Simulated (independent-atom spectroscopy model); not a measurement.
# Core-loss edges of CaP₂H₂O₇

Material: CaP₂H₂O₇, density 2.419 g/cm³ (from a DFT-relaxed cell). Simulated for a thin specimen: atoms × partial cross section (first Born approximation, Dirac-Hartree-Slater continuum), single scattering, no white lines or giant resonances. The tabulated P 2p energy lies about 5 eV above that of elemental phosphorus, near the values of phosphates. Listed are K, p, d and f edges from 35 to 3200 eV; where a pair is split by more than 0.35 of the window only the lower edge is given, and overlap of windows is ignored.

Conditions: 100 keV beam, collection semi-angle 50 mrad, window 100 eV.

| edge (eV) | assignment | relative intensity | cross section (b) |
| --- | --- | --- | --- |
| 135 | P L2,3 | 100.0 | 103000 |
| 346 | Ca L2,3 | 10.7 | 22000 |
| 532 | O K | 9.8 | 2880 |
| 2146 | P K | 0.11 | 114 |

No peak is listed for H: its lines are not excited, lie outside the range or fall under the cut.
